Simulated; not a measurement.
**Ta₄SiC: course of a relaxation**

All numbers below come from DFT r2SCAN, scalar-relativistic, plane waves, PAW. Run with 500 eV cutoff, 8×6×6 k-mesh, Gaussian smearing of 0.10 eV, no spin polarisation.

What was changed: 2 of 4 Si sites taken by C, cell and atoms relaxed.

Spin–orbit coupling is left out, which can shift energies with elements as heavy as these.

Command:

```bash
dft run input.yaml --threads 2 --pin off --max-ram 5120MiB --backend cpu --events-out ev --progress --plain --runs-dir out
```

Input:

```yaml
crystal:
  lattice:
    - [0.0, 0.0, 5.0649212071]
    - [-5.8464203896, 0.0, 0.0]
    - [0.0, -5.8464203896, 0.0]
  atoms:
    - { symbol: Ta, position: [0.0, 0.1686962409, 0.3313037591] }
    - { symbol: Ta, position: [0.5, 0.6686962409, 0.8313037591] }
    - { symbol: Ta, position: [0.0, 0.6686962409, 0.1686962409] }
    - { symbol: Ta, position: [0.5, 0.1686962409, 0.6686962409] }
    - { symbol: Ta, position: [0.5, 0.3313037591, 0.1686962409] }
    - { symbol: Ta, position: [0.0, 0.8313037591, 0.6686962409] }
    - { symbol: Ta, position: [0.5, 0.8313037591, 0.3313037591] }
    - { symbol: Ta, position: [0.0, 0.3313037591, 0.8313037591] }
    - { symbol: Si, position: [0.25, 0.0, 0.0] }
    - { symbol: C, position: [0.75, 0.5, 0.5] }
    - { symbol: Si, position: [0.75, 0.0, 0.0] }
    - { symbol: C, position: [0.25, 0.5, 0.5] }
basis:
  ecutwfc: 500
kpoints:
  mp_grid: { grid: [8, 6, 6] }
hamiltonian:
  xc: r2scan
scf:
  occupations: { method: gaussian, width: 0.1 }
output:
  forces: true
  stress: true
  eigenvalues: true
relax:
  adjacent_minimum: "off"
  f_tol: 0.015
  max_steps: 60
  cell: { stress_tol: 0.15 }
```

F is the free energy. 

Steps:

```tsv
step	F − F(1) (eV)	largest force component (eV/Å)	V (Å³/atom)	P (GPa)
1	0.0000	2.308	14.427	2.58
2	-1.7009	1.202	14.017	9.44
3	-1.9372	0.594	14.608	-3.54
4	-2.0211	0.105	14.479	-0.97
5	-2.0259	0.008	14.407	0.26
6	-2.0260	0.002	14.420	0.01
7	-2.0260	0.002	14.420	0.01
```

Relaxed structure:

```xyz
12
Lattice="0.0000 0.0000 5.0936 -5.8286 0.0000 0.0000 0.0000 -5.8286 0.0000" Properties=species:S:1:pos:R:3 pbc="T T T"
Ta   -1.0813   -2.0572    0.0000
Ta   -3.7714   -4.7472    2.5468
Ta   -3.7714   -1.0813    0.0000
Ta   -1.0813   -3.7714    2.5468
Ta   -2.0572   -1.0813    2.5468
Ta   -4.7472   -3.7714    0.0000
Ta   -4.7472   -2.0572    2.5468
Ta   -2.0572   -4.7472    0.0000
Si    0.0000    0.0000    1.2734
C    -2.9143   -2.9143    3.8202
Si    0.0000    0.0000    3.8202
C    -2.9143   -2.9143    1.2734
```

It takes space group P4/mcc (No. 124, tetragonal). Conventional cell: a = 5.829 Å, b = 5.829 Å, c = 5.094 Å, α = 90.00°, β = 90.00°, γ = 90.00°. Ta (site symmetry m) has 2 C at 2.39 Å and 2 Si at 2.65 Å as nearest neighbours. Si (site symmetry 422) is surrounded by 2 Si at 2.55 Å and 8 Ta at 2.65 Å. C (site symmetry 422) has 8 Ta at 2.39 Å and 2 C at 2.55 Å as nearest neighbours.

The run converged. It took 3.8 min on 2 threads of Arm Neoverse V2, with other jobs on the host, peak memory 1.1 GiB.